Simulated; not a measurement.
Given:

CaAl$_{2}$O$_{4}$:
```xyz
42
Lattice="8.7442 0.0000 0.0000 -4.3721 7.5727 0.0000 0.0000 0.0000 8.0963" Properties=species:S:1:pos:R:3 pbc="T T T"
Ca     0.0000     0.0000     5.9278
Ca     0.0000     0.0000     1.8797
Ca     4.3721     2.5242     1.9044
Ca     0.0000     5.0485     5.9526
Ca     4.3721     2.5242     6.5012
Ca     0.0000     5.0485     2.4531
Al     1.6164     2.3789     4.4036
Al    -1.2520     2.5893     0.3555
Al     5.8758     0.2104     4.4036
Al     2.7557     5.1938     0.3555
Al     5.6241     4.9834     4.4036
Al    -1.5037     7.3623     0.3555
Al     5.6746     5.0037     7.5875
Al    -1.4960     7.4162     3.5393
Al     1.5736     2.4125     7.5875
Al    -1.3025     2.5690     3.5393
Al     5.8681     0.1565     7.5875
Al     2.7985     5.1602     3.5393
O      1.6335     5.9967     7.3600
O      4.3677     4.4130     3.3119
O     -1.6379     5.9890     7.3600
O      2.7386     1.5760     3.3119
O      0.0044     3.1597     7.3600
O      6.0100     1.5837     3.3119
O      1.5239     4.1306     4.2030
O      5.9290     3.3850     0.1548
O      0.0330     6.8272     4.2030
O      2.8482     3.4421     0.1548
O     -1.5569     4.1877     4.2030
O      4.3391     0.7455     0.1548
O     -1.5486     6.6528     1.9539
O      2.2084     1.9853     6.0020
O     -0.6151     2.9051     1.9539
O      5.9207     0.9199     6.0020
O      2.1637     5.5874     1.9539
O      4.9872     4.6676     6.0020
O      7.2672     0.8406     0.2865
O      2.9056     6.7139     4.3346
O      4.3826     5.8732     0.2865
O     -2.8951     6.7321     4.3346
O      1.4665     0.8588     0.2865
O     -0.0105     1.6995     4.3346
```

This is the r²SCAN-relaxed structure.

Q: All from plane-wave PAW r²SCAN, unless another level is named. Predict the Bader charges.

A: Ca +1.61 to +1.65, Al +2.56, O -1.69 e.

Space group P6_3. The first step of the workflow began from a Materials Project structure, measured or hypothetical; the Crystallography Open Database copy checked does not list it. COD files the formula under space group No. 14, so this cell is another polymorph or a model. Its standing as an ambient phase is unchecked. Symmetry was held in the r²SCAN relaxation; its stability against distortions is not shown here.

Potentials: the earlier of the program's two PAW sets. The files were generated under PBE; for other functionals the program regenerates the frozen cores, and for LDA and PBEsol the local potential too.
